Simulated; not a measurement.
CaZn2P2:
```cif
data_CaP2Zn2
_chemical_formula_sum 'Zn2 P2 Ca1'
_space_group_name_H-M_alt 'P-3m1'
_space_group_IT_number 164
_space_group_name_Hall '-P 3 2"'
_cell_length_a 4.04197
_cell_length_b 4.04197
_cell_length_c 6.83668
_cell_angle_alpha 90.000
_cell_angle_beta 90.000
_cell_angle_gamma 120.000
loop_
_atom_site_label
_atom_site_type_symbol
_atom_site_symmetry_multiplicity
_atom_site_Wyckoff_symbol
_atom_site_fract_x
_atom_site_fract_y
_atom_site_fract_z
_atom_site_occupancy
Zn1 Zn 2 d 0.66667 0.33333 0.36617 1
P1 P 2 d 0.33333 0.66667 0.26187 1
Ca1 Ca 1 a 0.00000 0.00000 0.00000 1
```

Relaxed at zero pressure with DFT-PBE with PAW potentials.

Task: The volume is lowered by 6 % and shape and atoms relax at that volume. What pressure results, and how do the axes share the change?

Result: 4.7 GPa; a -1.8 %, b -1.8 %, c -2.5 %; the energy rises by 16 meV/atom.

Task: The gap sampled on the k-mesh is 0.87 eV before. And after?

Result: 0.81 eV.

Task: Give the new structure.

Result: 
Space group P-3m1 (No. 164); a = b = 3.9686 Å, c = 6.6664 Å, α = β = 90.00°, γ = 120.00°

```json
[
 {"atom": "Zn", "site": "2d", "symmetry": "3m.", "x": "0.6667", "y": "0.3333", "z": "0.3661"},
 {"atom": "P", "site": "2d", "symmetry": "3m.", "x": "0.3333", "y": "0.6667", "z": "0.2588"},
 {"atom": "Ca", "site": "1a", "symmetry": "-3m.", "x": "0.0000", "y": "0.0000", "z": "0.0000"}
]
```

The phase is kept; no other phase was compared at this pressure.

The workflow started from an entry of the Crystallography Open Database (COD). Whether it is the stable phase at ambient conditions was not checked. Symmetry was held in the PBE relaxation; whether a distortion lowers the energy is not shown.

Potentials: the later of the program's two PAW sets.
